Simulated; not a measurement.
# Vacancy on the N site of Th2HN3

Computed with an electronic-structure code (plane waves, PAW, 420 eV cutoff): PBEsol, scalar-relativistic, no spin polarisation, Γ-centred 2×2×3 mesh, 0.05 eV Gaussian smearing; PAW files: the program's generated set soft_2.

The chain of runs began from a structure of the Materials Project database, expanded in volume; all values here are this work's own. Such entries can be computed or ordered models and not known phases.

One N atom is removed from a 2×2×1 supercell (24 sites) at the volume of the relaxed crystal; the cell stays neutral and its atoms are relaxed. The perfect supercell:

```yaml
crystal:
  lattice:
    - [8.00365, 0.00000, 0.00000]
    - [-4.00183, 6.93137, 0.00000]
    - [0.00000, 0.00000, 5.95326]
  atoms:
    - { symbol: H, position: [0.00000, 0.50000, 0.83784] }
    - { symbol: N, position: [0.33333, 0.16667, 0.65489] }
    - { symbol: N, position: [0.16667, 0.33333, 0.35346] }
    - { symbol: N, position: [0.00000, 0.50000, 0.01269] }
    - { symbol: Th, position: [0.33333, 0.16667, 0.25098] }
    - { symbol: Th, position: [0.16667, 0.33333, 0.74014] }
    - { symbol: H, position: [0.00000, 0.00000, 0.83784] }
    - { symbol: N, position: [0.33333, 0.66667, 0.65489] }
    - { symbol: N, position: [0.16667, 0.83333, 0.35346] }
    - { symbol: N, position: [0.00000, 0.00000, 0.01269] }
    - { symbol: Th, position: [0.33333, 0.66667, 0.25098] }
    - { symbol: Th, position: [0.16667, 0.83333, 0.74014] }
    - { symbol: H, position: [0.50000, 0.50000, 0.83784] }
    - { symbol: N, position: [0.83333, 0.16667, 0.65489] }
    - { symbol: N, position: [0.66667, 0.33333, 0.35346] }
    - { symbol: N, position: [0.50000, 0.50000, 0.01269] }
    - { symbol: Th, position: [0.83333, 0.16667, 0.25098] }
    - { symbol: Th, position: [0.66667, 0.33333, 0.74014] }
    - { symbol: H, position: [0.50000, 0.00000, 0.83784] }
    - { symbol: N, position: [0.83333, 0.66667, 0.65489] }
    - { symbol: N, position: [0.66667, 0.83333, 0.35346] }
    - { symbol: N, position: [0.50000, 0.00000, 0.01269] }
    - { symbol: Th, position: [0.83333, 0.66667, 0.25098] }
    - { symbol: Th, position: [0.66667, 0.83333, 0.74014] }
```

Q: What does it cost to form the vacancy, with the atom put into elemental N in its standard state?

A: 1.59 eV. So small a cell and so coarse a mesh can leave errors of tenths of an eV, and no charge states or corrections are included, none for the binding of the gas molecule. The vacancy's nearest images are 6.0 Å away.

The relaxed cell with the vacancy (pressure -0.1 GPa against 0.0 GPa without it; gap zero (metallic) against 1.69 eV):

```
CELL_PARAMETERS angstrom
8.00365 0.00000 0.00000
-4.00183 6.93137 0.00000
0.00000 0.00000 5.95326
ATOMIC_POSITIONS crystal
H 0.00295 0.50147 0.83624
N 0.33018 0.16509 0.64988
N 0.16257 0.32514 0.33920
N 0.99535 0.49767 0.01278
Th 0.34235 0.17118 0.24790
Th 0.16631 0.33262 0.72425
H 0.00000 0.00000 0.98338
N 0.33333 0.66667 0.64004
N 0.16257 0.83743 0.33920
Th 0.33333 0.66667 0.23819
Th 0.16631 0.83369 0.72425
H 0.49853 0.50147 0.83624
N 0.83491 0.16509 0.64988
N 0.66667 0.33333 0.35415
N 0.50233 0.49767 0.01278
Th 0.82882 0.17118 0.24790
Th 0.66667 0.33333 0.74081
H 0.49853 0.99705 0.83624
N 0.83491 0.66982 0.64988
N 0.67486 0.83743 0.33920
N 0.50233 0.00465 0.01278
Th 0.82882 0.65765 0.24790
Th 0.66738 0.83369 0.72425
```

The neutral vacancy leaves extra electrons or holes in part-filled levels, which the small cell broadens into a band; a real vacancy in this insulator may well be charged, and its electrons could form moments, which this run without spin can't show.

A hop into the vacancy was tried too, but its band gave no sound barrier (unconverged, held by symmetry or too near the vacancy's images), so it is left out.

These numbers lack spin–orbit coupling. The cell is a metal with an odd number of electrons, and spin polarisation wasn't tried. The k-mesh is coarse, so small energy differences aren't converged.

Timing: 3 timed runs behind this (inputs of 23 to 24 atoms) took 1.9 s to 4.1 min of wall time each, on 8 threads of Arm Neoverse V2. Of these: PBEsol single point (24 atoms), 1.9 s; PBEsol relaxation (23 atoms), 18 s. Launch command: `dft run input.yaml --threads 8 --pin off --max-ram 12288MiB --backend cpu --events-out ev --progress --plain --runs-dir out`. Each time covers all that its run computed. The hosts were shared with other jobs. The program was a development build.
